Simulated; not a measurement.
Relaxed-ion elastic tensor of NiO (CsCl type, Pm-3m) in GPa (Voigt order), DFT-PBEsol with PAW potentials; density 7.45 g/cm³, 8.33 Å³ per atom.

```
     1    2    3      4      5      6
-  ---  ---  ---  -----  -----  -----
1  461  104  104    0.0    0.0    0.0
2  104  461  104    0.0    0.0    0.0
3  104  104  461    0.0    0.0    0.0
4  0.0  0.0  0.0  -67.9    0.0    0.0
5  0.0  0.0  0.0    0.0  -67.9    0.0
6  0.0  0.0  0.0    0.0    0.0  -67.9
```

**Question.** Is the crystal mechanically stable?

**Answer.** No: the smallest eigenvalue of C is -67.9 GPa.

The cell is a constructed one: a structure type filled with these elements; neither database checked (COD, Materials Project) lists it. It is not the phase usual at ambient conditions (space group No. 225). The PBEsol relaxation kept the symmetry of its start, as lowered by the spin order. At this level the phase is mechanically unstable. Spin order of the final state: antiferromagnetic, chosen from 3 collinear starts compared on coarse meshes (ties went to the first, and starts can fall back to one state), not a proven ground state. No Hubbard U is applied. As this level gives no gap, shear constants depend on the k-mesh and smearing (Fermi–Dirac, 0.1 eV here).

Potentials: the earlier of the program's two PAW sets. The files were generated under PBE; for other functionals the program regenerates the frozen cores, and for LDA and PBEsol the local potential too.
